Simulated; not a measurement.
## Gradients around a point defect in ZrO2 with Nb replacing Zr

Defect: Nb replacing Zr, cell charge +1, 48 atoms; a supercell of ZrO2 (baddeleyite type, P2_1/c) built from a measured structure from the Crystallography Open Database (COD), with the ions relaxed around the defect (PBE).

```
Nb Zr O
1.0
    -5.98848    5.20869    5.24199
     4.29560   -5.20869    5.24199
     5.98848    5.20869   -5.24199
Nb Zr O
1 15 32
Direct
  0.12921 0.24228 0.16018
  0.62687 0.74251 0.15952
  0.62508 0.24270 0.65880
  0.12693 0.74398 0.65976
  0.41719 0.50761 0.63392
  0.91754 0.00986 0.63351
  0.91528 0.50404 0.13213
  0.41529 0.00298 0.13096
  0.87459 0.75598 0.84216
  0.37507 0.25700 0.84187
  0.37463 0.75704 0.34111
  0.87202 0.25672 0.33956
  0.58683 0.49750 0.37050
  0.08498 0.99180 0.36765
  0.08326 0.49196 0.86530
  0.58440 0.99275 0.86684
  0.32789 0.20495 0.19869
  0.83976 0.70657 0.20112
  0.83847 0.20561 0.70317
  0.33878 0.70573 0.70212
  0.49795 0.54415 0.88330
  0.00275 0.05701 0.89567
  0.99248 0.54297 0.38157
  0.49386 0.04427 0.38123
  0.66156 0.79358 0.79475
  0.16153 0.29379 0.79730
  0.15884 0.78961 0.29046
  0.65749 0.29265 0.29738
  0.50435 0.45629 0.11917
  0.00513 0.96520 0.11849
  0.00403 0.45609 0.61743
  0.50138 0.95505 0.61586
  0.61859 0.46355 0.60250
  0.11881 0.96346 0.60261
  0.11883 0.45233 0.10463
  0.61791 0.96380 0.10363
  0.13987 0.28609 0.39556
  0.63987 0.78760 0.40570
  0.63960 0.28475 0.90489
  0.13858 0.78762 0.90504
  0.37759 0.53015 0.39195
  0.88477 0.03847 0.39909
  0.88270 0.53624 0.89790
  0.38177 0.03628 0.89817
  0.86269 0.72127 0.60167
  0.35939 0.21426 0.59481
  0.35921 0.71254 0.09480
  0.86440 0.21134 0.09558
```

Sites (sets of like atoms) are named by element and the number of their first atom in this list.

The defect sits at fractional position (0.1292, 0.2423, 0.1602).

The numbers come from a DFT calculation (PBE, plane waves and PAW (field gradients read without the response of the frozen cores, which leaves them typically 4 to 6 % off), scalar-relativistic, 420 eV cutoff, Γ-centred 3×4×3 k-points, Fermi–Dirac smearing 0.01 eV, cell charge +1).

C_Q = eQV_zz/h, which is 24.18 MHz for Q = 1 b and V_zz = 10²¹ V/m²; η = (V_xx − V_yy)/V_zz.

Moments used: Q(93Nb) = -320.0 mb; Q(17O) = -25.58 mb; Q(91Zr) = -176.0 mb.

**Question.** List the sites by distance from the defect with their parameters.

**Answer.** The run is not spin-polarised.

```csv
site,atoms alike,distance (Å),V_zz (10²¹ V/m²),η,C_Q (MHz)
Nb,1,0.00,6.99,0.28,-54.1
O17,1,1.93,2.50,0.65,-1.55
O22,1,1.96,2.76,0.31,-1.70
O35,1,2.06,-2.57,0.75,1.59
O37,1,2.09,2.29,0.99,-1.42
O30,1,2.09,2.52,0.58,-1.56
O41,1,2.20,1.35,0.95,-0.835
O48,1,2.24,2.51,0.49,-1.55
Zr9,1,3.35,6.29,0.46,-26.8
Zr2,1,5.30,5.37,0.02,-22.8
O21,1,5.36,1.13,0.61,-0.701
```

The nearest sites are listed, then the nearest (where missing) and the farthest of each element: 11 of 48 sites, with |V_zz| up to 6.83 on the others.

In the pure host the sites of O and Zr aren't cubic and carry a gradient already, which isn't given here, so their values aren't the defect's effect alone.

The impurity has 7 O at 1.93–2.24 Å.

The defect repeats with the cell of 48 atoms, so it feels its images. Zr2 and O21 lie about as near to a second image as to the first, so V_zz and η there (zeros too) aren't those beside a lone defect. A uniform background compensates the cell's charge. Without spin–orbit coupling (the program notes it for Nb and Zr) the gradients can shift by some per cent, and by up to a factor of two, as the program warns. Where η is near 1 the sign of V_zz means little.

Timing: the run behind this (48 atoms in its input) took 4.8 min of wall time on 4 threads of Intel Xeon 6975P-C (Granite Rapids), with a peak memory of 4.5 GiB. Command: `dft run input.yaml --threads 4 --pin off --max-ram 8192MiB --backend cpu --events-out ev --progress --plain --runs-dir out`. The machine was shared with other jobs. The program was a development build.
